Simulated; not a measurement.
# CmPd$_{3}$: relaxation

input.yaml:

```yaml
crystal:
  lattice:
    - [4.12642078, 0.0, 0.0]
    - [0.0, 4.12642078, 0.0]
    - [0.0, 0.0, 4.12642078]
  atoms:
    - { symbol: Pd, position: [0.0, 0.5, 0.5] }
    - { symbol: Pd, position: [0.5, 0.0, 0.5] }
    - { symbol: Pd, position: [0.5, 0.5, 0.0] }
    - { symbol: Cm, position: [0.0, 0.0, 0.0] }
kpoints:
  mp_grid: { grid: [6, 6, 6], shift: [0, 0, 0] }
magnetization:
  spin_polarized: true
scf:
  occupations: { method: fermi_dirac }
  lower_state_search: "off"
hamiltonian:
  pseudopotentials: { kind: paw }
  xc: r2scan
basis:
  ecutwfc: 500
  fft_grid_basis: typed
relax:
  max_steps: 80
  cell: { p_target: 0.0 }
  f_tol: 0.03
output:
  forces: true
  stress: true
  eigenvalues: true
  bader: true
  populations: true
  elf: true
  write_potential: true
  volumetric_format: npy
  dos:
    e_range: [-12, 8]
    de: 0.05
    projected: { site_lists: { Cm: [Cm], Pd: [Pd] } }
checkpoint:
  read: saved_state
```

The command:

```bash
dft run input.yaml --threads 2 --pin off --max-ram 4096MiB --backend cpu --events-out ev --progress --plain --runs-dir out
```

Origin of the cell: a database entry, scaled a little.

The smearing width isn't typed, so it takes its default of 0.1 eV.

The saved state is a converged single point of the same cell, with its larger moments on Cm4 up.

Steps («new basis» is an SCF on plane waves selected anew at the same cell):

| step | ΔF (meV/atom) | max force component (eV/Å) | P (GPa) | volume (Å³) | SCF iterations | step was |
| --- | --- | --- | --- | --- | --- | --- |
| 1 | 0.0 | 0.000 | 1.28 | 70.26 | 9 | accepted |
| 2 | 2.5 | 0.000 | -2.38 | 72.24 | 8 | rejected |
| 3 | -0.4 | 0.000 | -0.05 | 70.94 | 12 | accepted |
| 4 | -0.6 | 0.000 | -0.04 | 70.94 | 6 | new basis |

Before:

Space group Pm-3m (No. 221); the run's cell has a = 4.126 Å, b = 4.126 Å, c = 4.126 Å, α = 90.00°, β = 90.00°, γ = 90.00°. Shortest distances: Pd–Pd 2.92 Å, Cm–Pd 2.92 Å.

The relaxed structure.

Space group Pm-3m (No. 221); the run's cell has a = 4.140 Å, b = 4.140 Å, c = 4.140 Å, α = 90.00°, β = 90.00°, γ = 90.00°. Shortest distances: Cm–Pd 2.93 Å, Pd–Pd 2.93 Å.

```yaml
crystal:
  lattice:
    - [4.13966, 0.00000, 0.00000]
    - [0.00000, 4.13966, 0.00000]
    - [0.00000, 0.00000, 4.13966]
  atoms:
    - { symbol: Pd, position: [0.00000, 0.50000, 0.50000] }
    - { symbol: Pd, position: [0.50000, 0.00000, 0.50000] }
    - { symbol: Pd, position: [0.50000, 0.50000, 0.00000] }
    - { symbol: Cm, position: [0.00000, 0.00000, 0.00000] }
```

- Free energy lowered by: 0.6 meV/atom
- Volume change: 0.97 %
- Final pressure: -0.04 GPa
- Relaxation steps listed: 4
- Gap on the mesh: none (metal)
- Site moments at the end (small spheres, which read low): Cm4 +6.8 μB
- Total moment: 7.15 μB

Caveats: f shells without a U or exact exchange are poorly placed; no spin-orbit coupling, though heavy elements are present; the relaxation held the start's symmetry, so the end may be a saddle point; the program can leave such a cell on a higher state.

It ran for 27 s on 2 threads of Intel(R) Xeon(R) 6975P-C (Granite Rapids) (shared host), peak memory 0.67 GiB, from a saved density.
